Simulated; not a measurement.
Input:

AlP (zinc blende)

```cif
data_AlP
_chemical_formula_sum 'P1 Al1'
_space_group_name_H-M_alt 'P 1'
_space_group_IT_number 1
_cell_length_a 3.87377
_cell_length_b 3.87377
_cell_length_c 3.87377
_cell_angle_alpha 60.000
_cell_angle_beta 60.000
_cell_angle_gamma 60.000
loop_
_space_group_symop_operation_xyz
  'x, y, z'
loop_
_atom_site_label
_atom_site_type_symbol
_atom_site_fract_x
_atom_site_fract_y
_atom_site_fract_z
_atom_site_occupancy
P1 P 0.25000 0.25000 0.25000 1
Al1 Al 0.00000 0.00000 0.00000 1
```

E(V) scan at fixed shape, V₀ the volume above. Symmetry pins the atoms to their sites.

Method: r2SCAN (plane waves to 500 eV, PAW, scalar-relativistic). k mesh 10×10×10 (Γ-centred), Fermi-Dirac smearing 0.05 eV. The energy includes the smearing's −TS. Compression counts positive. AlP was relaxed with its symmetry unable to fall. The PAW data are the program's earlier set. The zero of ΔE is the relaxed starting cell.

The scan covers V/V₀ from 0.940 to 1.060 in 9 points.

What is the fitted pressure derivative B₀′?

4.1.

What bulk modulus B₀ follows from a third-order Birch-Murnaghan fit?

90.4 GPa.

(A scan under strain: stresses follow from slopes of the energy per volume, elastic moduli from its curvatures.)
